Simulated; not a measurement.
**HfBiH2 and its competing phases**

Method: DFT PBE, scalar-relativistic, plane waves, PAW. Settings: cutoff 420 eV, Γ-centred meshes spaced at most about 0.3 Å⁻¹, and about 0.25 Å⁻¹ or finer for metals (2π included), Gaussian smearing. No spin polarisation.

Energies over the elements count from the elements' standard structures at the same level (H₂ as a molecule), with no fitted energy shifts.

Temperature and zero-point effects are left out. These runs have no spin–orbit coupling, which can matter for Bi and Hf. With hydrogen, zero-point motion can shift formation energies by some tens of meV/atom.

The competitors are the elements and 6 reference phases of this chemical system (from databases or known types: Hf2Bi, Hf3Bi, HfBi, HfBi2, HfH2, HfH3), relaxed at the same level; other known phases may be missing.

The candidate was reached from: BiPt2Pb type (P-6m2).

Space group P-6m2 (No. 187). a = 3.276 Å, b = 3.276 Å, c = 6.287 Å, α = 90.00°, β = 90.00°, γ = 120.00°
```tsv
atom	site	symmetry	x	y	z
Hf	1a	-6m2	0.0000	0.0000	0.0000
Bi	1d	-6m2	0.3333	0.6667	0.5000
H	2i	3m.	0.6667	0.3333	0.1505
```

Task: Into what would it decompose?

Result: Its formation energy is 0.027 eV/atom. The lowest competing mixture at this composition is this:

```
phase       space group   source  share of atoms  ΔE_f (eV/atom)
   Bi                 -  element          0.2500           0.000
 HfH2  I4/mmm (No. 139)      COD          0.7500          -0.473
```

The mixture lies at -0.355 eV/atom, and the candidate lies 0.38 eV/atom above it. The candidate matches no cell in the subsets of the Crystallography Open Database and the Materials Project at hand. The margin is far too high for a likely synthesis.
